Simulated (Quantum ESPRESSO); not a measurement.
Field gradients of KNaCl2 from PBE PAW (JTH datasets; density from pw.x of a modified build of Quantum ESPRESSO, gradients reconstructed from it by a script), 30 Ha, k-mesh 6×6×6 through Γ:

```yaml
crystal:
  lattice:
    - [2.10718, 1.21658, 6.81050]
    - [-2.10718, 1.21658, 6.81050]
    - [0.00000, -2.43317, 6.81050]
  atoms:
    - { symbol: K, position: [0.50000, 0.50000, 0.50000] }
    - { symbol: Na, position: [0.00000, 0.00000, 0.00000] }
    - { symbol: Cl, position: [0.74074, 0.74074, 0.74074] }
    - { symbol: Cl, position: [0.25926, 0.25926, 0.25926] }
```
The cell was made here from a computed Materials Project entry: strained by -2 % along the unique axis and by +1 % across it, atoms relaxed (PBE without dispersion, pw.x of Quantum ESPRESSO, symmetry kept). The parent is KNaCl2 in R-3m; whether this form has been observed was not checked. Stability against distortions was not tested.

Vzz is the sum of three terms, each taken along its main axis: the smooth valence density, the ions (nucleus and frozen core) with the augmentation charges of all other spheres, and the all-electron minus smooth density in the atom's own sphere. The split hangs on the datasets.  Cores are frozen. Against all-electron runs on small test molecules, this scheme's |Vzz| missed by +10 % on K, −3 to −9 % on Cl. Na had no test against all-electron runs.

```csv
site,smooth valence density,ions and other spheres,own sphere,Vzz (a.u.)
K (atom 1),-0.017,0.011,___,___
Na (atom 2),0.027,-0.023,___,___
"Cl (atoms 3, 4)",-0.005,0.002,___,___
```

Question: What belongs in the gaps?

Answer: 
- K (atom 1), own sphere: -0.076
- K (atom 1), Vzz (a.u.): -0.083
- Na (atom 2), own sphere: 0.031
- Na (atom 2), Vzz (a.u.): 0.034
- Cl (atoms 3, 4), own sphere: -0.044
- Cl (atoms 3, 4), Vzz (a.u.): -0.047
